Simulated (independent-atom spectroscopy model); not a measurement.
## Ion backscattering of Ag₂SnO₃

Material: Ag₂SnO₃, density 7.189 g/cm³ (from a DFT-relaxed cell). Simulated ion backscattering from a thin film (Rutherford cross sections with L'Ecuyer screening, mean atomic weights, no energy loss or resonances); ideal resolution, and atoms about as light as the ion give no peak.

Conditions: 2 MeV ⁴He ions, scattering angle 150°.

```
energy (keV)  assignment  relative intensity  kinematic factor  cross section (b/sr)
         770           O                 3.9            0.3848                0.0850
        1741          Ag               100.0            0.8706                  3.25
        1763          Sn                56.6            0.8817                  3.68
```
